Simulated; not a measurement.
**Energy landscape of GeSe**

11 relaxations of GeSe ended in 6 distinct structures. These are PBE-D3(BJ) (plane waves to 420 eV, PAW, scalar-relativistic) values and carry that method's errors.

| # | space group | Pearson | type | E − E(lowest) (eV/atom) | V (Å³/atom) | gap (eV, no SOC) | runs ending here |
|---|---|---|---|---|---|---|---|
| 1 | Pnma | oP8 | – | 0.000 | 23.54 | 0.73 | 5 |
| 2 | Cmc2₁ | oS8 | – | 0.005 | 23.56 | 0.79 | 1 |
| 3 | Pmn2₁ | oP4 | – | 0.009 | 24.17 | 0.56 | 1 |
| 4 | Ama2 | oS8 | – | 0.016 | 23.76 | 0.39 | 1 |
| 5 | Pnnm | oP8 | – | 0.018 | 23.83 | 0.40 | 2 |
| 6 | Imm2 | oI8 | – | 0.05 | 25.25 | 0.02 | 1 |

Pnma, oP8 is the lowest among the structures calculated here.

```cif
data_Ge4Se4
_chemical_formula_sum 'Ge4 Se4'
_space_group_name_H-M_alt 'Pnma'
_space_group_IT_number 62
_space_group_name_Hall '-P 2ac 2n'
_cell_length_a 10.96143
_cell_length_b 3.87567
_cell_length_c 4.43211
_cell_angle_alpha 90.000
_cell_angle_beta 90.000
_cell_angle_gamma 90.000
loop_
_space_group_symop_operation_xyz
  'x, y, z'
  '-x, -y, -z'
  '-x+1/2, -y, z+1/2'
  'x+1/2, y, -z+1/2'
  'x+1/2, -y+1/2, -z+1/2'
  '-x+1/2, y+1/2, z+1/2'
  '-x, y+1/2, -z'
  'x, -y+1/2, z'
loop_
_atom_site_label
_atom_site_type_symbol
_atom_site_symmetry_multiplicity
_atom_site_Wyckoff_symbol
_atom_site_fract_x
_atom_site_fract_y
_atom_site_fract_z
_atom_site_occupancy
Ge1 Ge 4 c 0.12324 0.25000 0.11389 1
Se1 Se 4 c 0.35451 0.25000 0.00150 1
```

Each run could gain symmetry but not lose that of its start, so entries can be saddle points. The Pnma structure is of the GeS type, which GeSe adopts at ambient conditions. The others are hypothetical restackings of its layers. Static energies at zero pressure. No spin polarisation in the result.
